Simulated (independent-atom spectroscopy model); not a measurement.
Calculated with the Sherman equation for a thick sample under monochromatic light: primary fluorescence only, ideal detector. Only a fixed set of main lines is modelled (Kα, Kβ; from Sc Lℓ, Lη, Lα, Lβ1-4,6,15, Lγ1-3; from Gd Mα and Mβ, which are rough), and Siegbahn partners within 80 eV are merged at their weighted mean. Lines under 1 keV or 0.3 % are left out. Conditions: 17.479 keV photons, incidence 90°, take-off 30° from the surface.

Task: Which composition gives this spectrum?

```tsv
energy (keV)	relative intensity
4.633	3.0
5.146	1.6
5.228	100.0
5.722	72.4
5.723	14.2
5.829	22.0
5.893	1.2
6.090	23.3
6.604	7.0
6.894	4.0
6.925	42.8
7.649	6.4
```

A. Nd₂Co₃
B. Nd₃Co
C. Nd₂Co₁₇
D. Nd₂Co₇

Result: B. Assignments: 4.633 Nd Lℓ, 5.146 Nd Lη, 5.228 Nd Lα1,2, 5.722 Nd Lβ1, 5.723 Nd Lβ4, 5.829 Nd Lβ3, 5.893 Nd Lβ6, 6.090 Nd Lβ2,15, 6.604 Nd Lγ1, 6.894 Nd Lγ2,3, 6.925 Co Kα1,2, 7.649 Co Kβ1,3. In a thick sample the intensity ratios also depend on absorption in the matrix, so the composition follows only by matching a full calculation.
